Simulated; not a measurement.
Question: Each is relaxed and computed with an electronic-structure code at the r²SCAN level (PAW). Which is the only metal?
A) SiO2, R-3m (Si on 3a, O on 6c)
B) HfSiO4, I4_1/amd (O on 16h, Si on 4b, Hf on 4a)
C) Ta2O5, I4/mmm (Ta on 4e, O on 2a, O on 8f)
D) LaSi2Ru2, I4/mmm (La on 2a, Si on 4e, Ru on 4d)

Answer: D, LaSi2Ru2, I4/mmm (La on 2a, Si on 4e, Ru on 4d). LaSi2Ru2: metal; SiO2: gap 7.33 eV (indirect); HfSiO4: gap 6.00 eV (indirect); Ta2O5: gap 2.15 eV (direct). Not the usual ambient phase: SiO2, R-3m (Si on 3a, O on 6c). Standing as an ambient phase not checked: LaSi2Ru2, I4/mmm (La on 2a, Si on 4e, Ru on 4d); Ta2O5, I4/mmm (Ta on 4e, O on 2a, O on 8f). Weakly bound layers, chains or molecules computed without a dispersion correction, so cells and soft constants are ill determined: SiO2, R-3m (Si on 3a, O on 6c). Unstable at this level: Ta2O5, I4/mmm (Ta on 4e, O on 2a, O on 8f). All cells were relaxed under the symmetry of their starts (and spin orders); stability against distortions was not tested throughout. Rows with no word on spin ran without spin polarisation. Scalar-relativistic: spin–orbit coupling is off unless named, which matters more the heavier the elements.

Potentials: the later of the program's two PAW sets.
